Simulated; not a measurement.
Input:

Relaxed TiS₂ (CdI2 type):

```yaml
crystal:
  lattice:
    - [6.62963, 0.00000, 0.00000]
    - [-1.65741, 2.87071, 0.00000]
    - [0.00000, 0.00000, 5.44639]
  atoms:
    - { symbol: Ti, position: [0.00000, 0.00000, 0.00000] }
    - { symbol: Ti, position: [0.50000, 0.00000, 0.00000] }
    - { symbol: S, position: [0.33333, 0.33333, 0.26098] }
    - { symbol: S, position: [0.83333, 0.33333, 0.26098] }
    - { symbol: S, position: [0.16667, 0.66667, 0.73902] }
    - { symbol: S, position: [0.66667, 0.66667, 0.73902] }
```

The atoms are displaced by Q × the pattern below (from a DFPT mode at M = (0.5, 0.0, 0.0), largest move 1; Q in Å), at fixed cell. (q is in reciprocal vectors of the primitive cell; the cell shown is doubled to hold the pattern.)

```csv
atom,x,y,z
Ti1,0.819,0.473,-0.325
Ti2,-0.819,-0.473,0.325
S3,-0.045,-0.026,-0.633
S4,0.045,0.026,0.633
S5,0.045,0.026,0.633
S6,-0.045,-0.026,-0.633
```

Method: LDA (plane waves to 420 eV, PAW, scalar-relativistic). k mesh 8×16×9 (Γ-centred), Fermi-Dirac smearing 0.05 eV. E stands for the smeared free energy. With partly filled bands, energies and forces of such displacements shift with the k mesh and the smearing. The relaxation of TiS2 began in C2/m and ended in this group. TiS2 is run without spin polarisation. TiS2 was relaxed with its symmetry unable to fall. ΔE is measured from the undisplaced structure.

The scan covers Q from -0.180 to 0.180 Å in 13 points.

Task: Which space group does the distorted structure have?

Result: P2_1/m (No. 11), lowered from P-3m1.

Task: What is the energy change at Q = 0.180 Å?

Result: 1300 meV/cell.

Task: What harmonic wavenumber does the curvature at Q = 0 give?

Result: 383 cm⁻¹.

(For displaced atoms, the force is minus the slope of the energy, and its curvature is a force constant, which sets phonon frequencies.)
